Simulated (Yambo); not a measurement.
Yambo run on GeSe₂ (space group I-42d, No. 122). The wavefunctions come from this Quantum ESPRESSO step (PBE, PseudoDojo stringent norm-conserving files, scalar-relativistic):

```
&CONTROL
  calculation = 'nscf'
  pseudo_dir = './pseudo'
  outdir = './out'
/
&SYSTEM
  ibrav = 0
  nat = 6
  ntyp = 2
  ecutwfc = 124.0
  ecutrho = 496.0
  occupations = 'fixed'
  force_symmorphic = .true.
  nbnd = 504
/
&ELECTRONS
  conv_thr = 6.000000000000001e-09
  diago_full_acc = .true.
  diago_thr_init = 1e-08
/
ATOMIC_SPECIES
Ge 72.6300 Ge.upf
Se 78.9710 Se.upf
CELL_PARAMETERS angstrom
 -2.893325022000   2.893325022000   4.808360594000
  2.893325022000  -2.893325022000   4.808360594000
  2.893325022000   2.893325022000  -4.808360594000
ATOMIC_POSITIONS crystal
Ge   0.750000000000   0.250000000000   0.500000000000
Ge   0.000000000000  -0.000000000000   0.000000000000
Se   0.624080136300   0.625000000000   0.499080136300
Se   0.375000000000   0.874080136300   0.999080136300
Se   0.125919863700   0.125000000000   0.500919863700
Se   0.875000000000   0.375919863700   0.000919863700
K_POINTS automatic
2 2 2 0 0 0
```

Yambo input:

```
rim_cut
gw0
dyson
el_el_corr
HF_and_locXC
ppa
em1d
RandQpts= 1000000
RandGvec= 1 Ry
EXXRLvcs= 124 Ry
VXCRLvcs= 496 Ry
Chimod= "HARTREE"
% BndsRnXp
 45 | 503 |
%
NGsBlkXp= 12 Ry
% LongDrXp
 1.0 | 1.0 | 1.0 |
%
PPAPntXp= 27.2114 eV
% GbndRnge
 1 | 503 |
%
GTermKind= "BG"
DysSolver= "n"
ExtendOut
% QPkrange
 1 | 1 | 70 | 71 |
 2 | 2 | 70 | 71 |
 3 | 3 | 70 | 71 |
 4 | 4 | 70 | 71 |
%
```

k points by index: 1 = Γ, 2 = X, 3 = N, 4 = Z.

The o-*.qp file then holds:

```
#    K-point    Band    Eo [eV]    E [eV]    E-Eo [eV]    Vxc [eV]    Vnlxc [eV]    Sc|Eo [eV]    Sc|E [eV]    dSc/dw|Eo [eV]    Re(Z)    Im(Z)
#
    1    70    0.000000    -0.565591    -0.565591    -14.58024    -16.91881    1.614119    1.772977    -7.641385    0.780749    -0.001571
    1    71    1.708058    2.013072    0.305013    -13.80687    -9.874222    -3.548034    -3.627640    -7.099223    0.793087    -0.001503
    2    70    -0.296031    -0.950334    -0.654303    -13.99496    -16.69807    1.862624    2.048807    -7.741571    0.778511    -0.001618
    2    71    1.747592    2.039196    0.291604    -13.57572    -9.790889    -3.416627    -3.493232    -7.145808    0.792011    -0.001496
    3    70    -0.386634    -1.054625    -0.667991    -13.60728    -16.27482    1.809594    1.999545    -7.736429    0.778626    -0.001625
    3    71    2.244246    2.619884    0.375638    -13.96530    -9.791429    -3.698130    -3.798234    -7.249362    0.789631    -0.001487
    4    70    -0.603721    -1.304776    -0.701056    -13.56131    -16.50792    2.043086    2.245550    -7.857085    0.775947    -0.001658
    4    71    1.406634    1.692775    0.286142    -13.03576    -9.208195    -3.467409    -3.541422    -7.035675    0.794558    -0.001479
```
(The two width columns are left out.) Convergence of these settings isn't established.

Spin-orbit coupling is not included.

Geometry relaxed with PBEsol.

The structure is a Materials Project entry; no match was found in the copy of COD used, and its stability was not checked.
